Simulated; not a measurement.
Input, command and steps of a relaxation.

```yaml
crystal:
  lattice:
    - [3.08393779, -3.55349189, 0.0]
    - [3.08393779, 3.55349189, 0.0]
    - [0.0, 0.0, 7.54747769]
  atoms:
    - { symbol: Cl, position: [0.82212274, 0.17787726, 0.69004902] }
    - { symbol: Cl, position: [0.17787726, 0.82212274, 0.19004902] }
    - { symbol: F, position: [0.08379067, 0.46304195, 0.68132762] }
    - { symbol: F, position: [0.91620933, 0.53695805, 0.18132762] }
    - { symbol: F, position: [0.46304195, 0.08379067, 0.18132762] }
    - { symbol: F, position: [0.53695805, 0.91620933, 0.68132762] }
    - { symbol: F, position: [0.65350374, 0.34649626, 0.84573239] }
    - { symbol: F, position: [0.34649626, 0.65350374, 0.34573239] }
    - { symbol: F, position: [0.65500156, 0.34499844, 0.54644055] }
    - { symbol: F, position: [0.34499844, 0.65500156, 0.04644055] }
    - { symbol: F, position: [0.9710741, 0.0289259, 0.51112379] }
    - { symbol: F, position: [0.0289259, 0.9710741, 0.01112379] }
basis:
  ecutwfc: 420
kpoints:
  mp_grid: { grid: [4, 4, 4] }
hamiltonian:
  xc: pbe
  dispersion: d3bj
scf:
  occupations: { method: gaussian, width: 0.02 }
output:
  forces: true
  stress: true
  eigenvalues: true
relax:
  adjacent_minimum: "off"
  f_tol: 0.02
  max_steps: 70
  cell: { stress_tol: 0.03 }
```

```bash
dft run input.yaml --threads 2 --pin off --max-ram 5120MiB --backend cpu --events-out ev --progress --plain --runs-dir out
```

Method: DFT PBE+D3(BJ), scalar-relativistic, plane waves, PAW.

Of 24 frames 10 are shown, positions in Å and forces in eV/Å; the SCF threshold varies from step to step. Steps run on the plane waves of an earlier cell, with a Pulay correction in the pressure. The basis is chosen afresh for the last frame, the zero of the energies, and can be on the way; energy and pressure step there, also at an unchanged geometry. The mark taken_back stands on steps that the optimiser undid.

```xyz
12
Lattice="3.0839 -3.5535 0.0000 3.0839 3.5535 0.0000 0.0000 0.0000 7.5475" Properties=species:S:1:pos:R:3:forces:R:3 pbc="T T T" step=1 free_energy_over_end_meV_per_atom=11.81 pressure_GPa=3.49
Cl    3.0839   -2.2893    5.2081    0.0000   -0.1800    0.1160
Cl    3.0839    2.2893    1.4344    0.0000    0.1800    0.1160
F     1.6864    1.3477    5.1423    0.3640   -0.0610    0.0700
F     4.4815   -1.3477    1.3686   -0.3640    0.0610    0.0700
F     1.6864   -1.3477    1.3686    0.3640    0.0610    0.0700
F     4.4815    1.3477    5.1423   -0.3640   -0.0610    0.0700
F     3.0839   -1.0909    6.3831    0.0000    0.2010    0.3320
F     3.0839    1.0909    2.6094    0.0000   -0.2010    0.3320
F     3.0839   -1.1016    4.1242    0.0000    0.4110   -0.4040
F     3.0839    1.1016    0.3505    0.0000   -0.4110   -0.4040
F     3.0839   -3.3479    3.8577    0.0000   -0.2800   -0.1840
F     3.0839    3.3479    0.0840    0.0000    0.2800   -0.1840
12
Lattice="3.1367 -3.6281 0.0000 3.1367 3.6281 0.0000 0.0000 0.0000 7.6596" Properties=species:S:1:pos:R:3:forces:R:3 pbc="T T T" step=4 free_energy_over_end_meV_per_atom=7.93 pressure_GPa=0.37
Cl    3.1367   -2.3301    5.2810    0.0000   -0.0140    0.0120
Cl    3.1367    2.3301    1.4512    0.0000    0.0140    0.0120
F     1.7032    1.3685    5.2246    0.0480   -0.0140    0.0080
F     4.5702   -1.3685    1.3948   -0.0480    0.0140    0.0080
F     1.7032   -1.3685    1.3948    0.0480    0.0140    0.0080
F     4.5702    1.3685    5.2246   -0.0480   -0.0140    0.0080
F     3.1367   -1.1070    6.4550    0.0000    0.0330    0.0530
F     3.1367    1.1070    2.6252    0.0000   -0.0330    0.0530
F     3.1367   -1.1523    4.1624    0.0000    0.0500   -0.0640
F     3.1367    1.1523    0.3327    0.0000   -0.0500   -0.0640
F     3.1367   -3.4399    3.9537    0.0000   -0.0380   -0.0180
F     3.1367    3.4399    0.1239    0.0000    0.0380   -0.0180
12
Lattice="3.1425 -3.6339 0.0000 3.1425 3.6339 0.0000 0.0000 0.0000 7.6642" Properties=species:S:1:pos:R:3:forces:R:3 pbc="T T T" step=6 free_energy_over_end_meV_per_atom=2.85 pressure_GPa=0.73
Cl    3.1425   -2.3350    5.2852    0.0000   -0.0040    0.0080
Cl    3.1425    2.3350    1.4531    0.0000    0.0040    0.0080
F     1.7058    1.3653    5.2297    0.0040    0.0020   -0.0010
F     4.5791   -1.3653    1.3976   -0.0040   -0.0020   -0.0010
F     1.7058   -1.3653    1.3976    0.0040   -0.0020   -0.0010
F     4.5791    1.3653    5.2297   -0.0040    0.0020   -0.0010
F     3.1425   -1.1007    6.4522    0.0000    0.0080    0.0000
F     3.1425    1.1007    2.6201    0.0000   -0.0080    0.0000
F     3.1425   -1.1669    4.1527    0.0000    0.0000   -0.0010
F     3.1425    1.1669    0.3206    0.0000    0.0000   -0.0010
F     3.1425   -3.4623    3.9702    0.0000   -0.0050   -0.0050
F     3.1425    3.4623    0.1381    0.0000    0.0050   -0.0050
12
Lattice="3.2028 -3.6966 0.0000 3.2028 3.6966 0.0000 0.0000 0.0000 7.7906" Properties=species:S:1:pos:R:3:forces:R:3 pbc="T T T" step=9 free_energy_over_end_meV_per_atom=5.49 pressure_GPa=-0.11 taken_back
Cl    3.2028   -2.3833    5.3742    0.0000    0.0700   -0.0790
Cl    3.2028    2.3833    1.4788    0.0000   -0.0700   -0.0790
F     1.7080    1.3812    5.3128   -0.0310   -0.0210    0.0170
F     4.6976   -1.3812    1.4175    0.0310    0.0210    0.0170
F     1.7080   -1.3812    1.4175   -0.0310    0.0210    0.0170
F     4.6976    1.3812    5.3128    0.0310   -0.0210    0.0170
F     3.2028   -1.1273    6.5227    0.0000   -0.0320   -0.0040
F     3.2028    1.1273    2.6274    0.0000    0.0320   -0.0040
F     3.2028   -1.2302    4.2230    0.0000    0.0070    0.0100
F     3.2028    1.2302    0.3277    0.0000   -0.0070    0.0100
F     3.2028   -3.5282    4.0743    0.0000   -0.0020    0.0400
F     3.2028    3.5282    0.1790    0.0000    0.0020    0.0400
12
Lattice="3.2019 -3.7100 0.0000 3.2019 3.7100 0.0000 0.0000 0.0000 7.7695" Properties=species:S:1:pos:R:3:forces:R:3 pbc="T T T" step=11 free_energy_over_end_meV_per_atom=0.57 pressure_GPa=0.26
Cl    3.2019   -2.3870    5.3580    0.0000   -0.0110    0.0120
Cl    3.2019    2.3870    1.4733    0.0000    0.0110    0.0120
F     1.7073    1.3857    5.2994    0.0030    0.0050    0.0000
F     4.6965   -1.3857    1.4146   -0.0030   -0.0050    0.0000
F     1.7073   -1.3857    1.4146    0.0030   -0.0050    0.0000
F     4.6965    1.3857    5.2994   -0.0030    0.0050    0.0000
F     3.2019   -1.1327    6.5073    0.0000    0.0060    0.0060
F     3.2019    1.1327    2.6225    0.0000   -0.0060    0.0060
F     3.2019   -1.2346    4.2081    0.0000    0.0020   -0.0080
F     3.2019    1.2346    0.3233    0.0000   -0.0020   -0.0080
F     3.2019   -3.5362    4.0641    0.0000   -0.0050   -0.0090
F     3.2019    3.5362    0.1794    0.0000    0.0050   -0.0090
12
Lattice="3.2323 -3.7471 0.0000 3.2323 3.7471 0.0000 0.0000 0.0000 7.7965" Properties=species:S:1:pos:R:3:forces:R:3 pbc="T T T" step=14 free_energy_over_end_meV_per_atom=1.95 pressure_GPa=0.02
Cl    3.2323   -2.4096    5.3778    0.0000   -0.0010    0.0020
Cl    3.2323    2.4096    1.4795    0.0000    0.0010    0.0020
F     1.7076    1.4000    5.3179    0.0000    0.0010    0.0000
F     4.7570   -1.4000    1.4196    0.0000   -0.0010    0.0000
F     1.7076   -1.4000    1.4196    0.0000   -0.0010    0.0000
F     4.7570    1.4000    5.3179    0.0000    0.0010    0.0000
F     3.2323   -1.1454    6.5179    0.0000   -0.0010   -0.0020
F     3.2323    1.1454    2.6197    0.0000    0.0010   -0.0020
F     3.2323   -1.2661    4.2180    0.0000    0.0010    0.0000
F     3.2323    1.2661    0.3197    0.0000   -0.0010    0.0000
F     3.2323   -3.5701    4.0936    0.0000    0.0000    0.0000
F     3.2323    3.5701    0.1954    0.0000    0.0000    0.0000
12
Lattice="3.2352 -3.7499 0.0000 3.2352 3.7499 0.0000 0.0000 0.0000 7.7980" Properties=species:S:1:pos:R:3:forces:R:3 pbc="T T T" step=16 free_energy_over_end_meV_per_atom=0.20 pressure_GPa=0.07
Cl    3.2352   -2.4114    5.3790    0.0000    0.0000    0.0010
Cl    3.2352    2.4114    1.4799    0.0000    0.0000    0.0010
F     1.7076    1.4011    5.3190    0.0010    0.0000    0.0000
F     4.7627   -1.4011    1.4200   -0.0010    0.0000    0.0000
F     1.7076   -1.4011    1.4200    0.0010    0.0000    0.0000
F     4.7627    1.4011    5.3190   -0.0010    0.0000    0.0000
F     3.2352   -1.1464    6.5181    0.0000    0.0010    0.0010
F     3.2352    1.1464    2.6191    0.0000   -0.0010    0.0010
F     3.2352   -1.2685    4.2184    0.0000    0.0000   -0.0010
F     3.2352    1.2685    0.3194    0.0000    0.0000   -0.0010
F     3.2352   -3.5727    4.0956    0.0000   -0.0010   -0.0010
F     3.2352    3.5727    0.1966    0.0000    0.0010   -0.0010
12
Lattice="3.2580 -3.7736 0.0000 3.2580 3.7736 0.0000 0.0000 0.0000 7.7840" Properties=species:S:1:pos:R:3:forces:R:3 pbc="T T T" step=19 free_energy_over_end_meV_per_atom=0.35 pressure_GPa=-0.01
Cl    3.2580   -2.4257    5.3713    0.0000    0.0020    0.0010
Cl    3.2580    2.4257    1.4794    0.0000   -0.0020    0.0010
F     1.7079    1.4096    5.3107    0.0000    0.0000   -0.0010
F     4.8081   -1.4096    1.4187    0.0000    0.0000   -0.0010
F     1.7079   -1.4096    1.4187    0.0000    0.0000   -0.0010
F     4.8081    1.4096    5.3107    0.0000    0.0000   -0.0010
F     3.2580   -1.1523    6.5015    0.0000   -0.0010    0.0000
F     3.2580    1.1523    2.6096    0.0000    0.0010    0.0000
F     3.2580   -1.2909    4.2025    0.0000    0.0000    0.0000
F     3.2580    1.2909    0.3105    0.0000    0.0000    0.0000
F     3.2580   -3.5967    4.0966    0.0000   -0.0010    0.0000
F     3.2580    3.5967    0.2046    0.0000    0.0010    0.0000
12
Lattice="3.2648 -3.7799 0.0000 3.2648 3.7799 0.0000 0.0000 0.0000 7.7681" Properties=species:S:1:pos:R:3:forces:R:3 pbc="T T T" step=21 free_energy_over_end_meV_per_atom=0.18 pressure_GPa=-0.01
Cl    3.2648   -2.4292    5.3617    0.0000    0.0040    0.0030
Cl    3.2648    2.4292    1.4777    0.0000   -0.0040    0.0030
F     1.7079    1.4121    5.3007    0.0000   -0.0010   -0.0010
F     4.8217   -1.4121    1.4167    0.0000    0.0010   -0.0010
F     1.7079   -1.4121    1.4167    0.0000    0.0010   -0.0010
F     4.8217    1.4121    5.3007    0.0000   -0.0010   -0.0010
F     3.2648   -1.1514    6.4871    0.0000   -0.0010   -0.0010
F     3.2648    1.1514    2.6031    0.0000    0.0010   -0.0010
F     3.2648   -1.2990    4.1885    0.0000   -0.0010    0.0000
F     3.2648    1.2990    0.3045    0.0000    0.0010    0.0000
F     3.2648   -3.6055    4.0917    0.0000   -0.0010   -0.0010
F     3.2648    3.6055    0.2076    0.0000    0.0010   -0.0010
12
Lattice="3.2701 -3.7843 0.0000 3.2701 3.7843 0.0000 0.0000 0.0000 7.7517" Properties=species:S:1:pos:R:3:forces:R:3 pbc="T T T" step=24 free_energy_over_end_meV_per_atom=0.00 pressure_GPa=0.00
Cl    3.2701   -2.4313    5.3519    0.0000    0.0030    0.0020
Cl    3.2701    2.4313    1.4760    0.0000   -0.0030    0.0020
F     1.7080    1.4141    5.2905    0.0000   -0.0010   -0.0010
F     4.8323   -1.4141    1.4146    0.0000    0.0010   -0.0010
F     1.7080   -1.4141    1.4146    0.0000    0.0010   -0.0010
F     4.8323    1.4141    5.2905    0.0000   -0.0010   -0.0010
F     3.2701   -1.1491    6.4722    0.0000   -0.0010   -0.0010
F     3.2701    1.1491    2.5964    0.0000    0.0010   -0.0010
F     3.2701   -1.3057    4.1742    0.0000   -0.0010    0.0000
F     3.2701    1.3057    0.2984    0.0000    0.0010    0.0000
F     3.2701   -3.6129    4.0865    0.0000    0.0000   -0.0010
F     3.2701    3.6129    0.2106    0.0000    0.0000   -0.0010
```

The run took 110 s on 2 threads of INTEL(R) XEON(R) PLATINUM 8581C CPU @ 2.30GHz (Emerald Rapids), with other jobs on the host, peak memory 0.55 GiB.